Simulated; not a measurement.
## How far is this CoSi2Ni from the hull?

Method: DFT PBE, scalar-relativistic, plane waves, PAW. Settings: cutoff 420 eV, Γ-centred meshes spaced at most about 0.3 Å⁻¹, and about 0.25 Å⁻¹ or finer for metals (2π included), Gaussian smearing. No spin polarisation.

The zero of energy is the elements' standard structures at the same level; no fitted shifts are applied.

All energies are static (0 K, no zero-point motion). The k mesh leaves some 4 meV/atom of noise in the energy of each metallic cell.

The competitors are the elements and 16 reference phases of this chemical system (from databases or known types, among them Co2Si, Co3Si, CoSi, CoSi2, CoSi3, CoSi4Ni, CoSiNi, Si2Ni), relaxed at the same level; some compounds that the Crystallography Open Database lists (Si12Ni31) aren't among them, so the margin is a lower bound.

The candidate was reached from: Ni/Co ordered on a cell of SiNi.

```
CELL_PARAMETERS angstrom
3.14829 0.00000 0.00000
0.00000 5.81616 0.00000
0.00000 0.00000 5.23040
ATOMIC_POSITIONS crystal
Co 0.50000 0.94357 0.99367
Co 0.50000 0.05643 0.49367
Si 0.00000 0.82887 0.68498
Si 0.50000 0.31420 0.81769
Si 0.00000 0.17113 0.18498
Si 0.50000 0.68580 0.31769
Ni 0.00000 0.44347 0.50366
Ni 0.00000 0.55653 0.00366
```

Problem. Into what would it decompose?

Solution. Its formation energy is -0.533 eV/atom. The lowest competing mixture at this composition is this:

```csv
phase,space group,source,share of atoms,ΔE_f (eV/atom)
CoSi,P2_13 (No. 198),Materials Project,0.5000,-0.606
SiNi,Pnma (No. 62),COD,0.5000,-0.505
```

The mixture lies at -0.555 eV/atom, and the candidate lies at least 22 meV/atom above it. The candidate matches no cell in the subsets of the Crystallography Open Database and the Materials Project at hand. Checks: no imaginary mode on a 2×1×1 q mesh.
